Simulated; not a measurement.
With LDA (plane waves, PAW), CdS in the rock salt structure (Fm-3m) relaxes to a = 5.339 Å. Cd has 6 nearest neighbours from 2.67 Å (octahedral); S has 6 nearest neighbours from 2.67 Å (octahedral). Its formation energy from the elements is -0.56 eV/atom, with no fitted shifts.

Electronic character: no gap, with almost no states at the Fermi level (zero-gap or semimetallic).

An equation-of-state fit gives a bulk modulus of 92.4 GPa. The relaxed-ion elastic constants in GPa are C11 = 158, C12 = 60.0, C44 = 35.9. The elastic constants imply a Debye temperature near 317 K. The highest mode at Γ lies at 4.59 THz.

This is a known high-pressure phase of the composition, computed here at zero pressure and temperature. The cell was relaxed with LDA under the symmetry of its start; of distortions, only those at the zone centre were tested. A small band overlap can be real or an error of a semilocal functional. As this level gives no gap, shear constants depend on the k-mesh and smearing (Fermi–Dirac, 0.1 eV here). As this level gives no gap, phonon frequencies hold no LO–TO term and depend on the k-mesh and smearing (Fermi–Dirac, 0.1 eV here). The references are the lowest solids computed at this level, not always the standard phases. Spin–orbit coupling is left out wherever it is not named.

Potentials: the later of the program's two PAW sets.
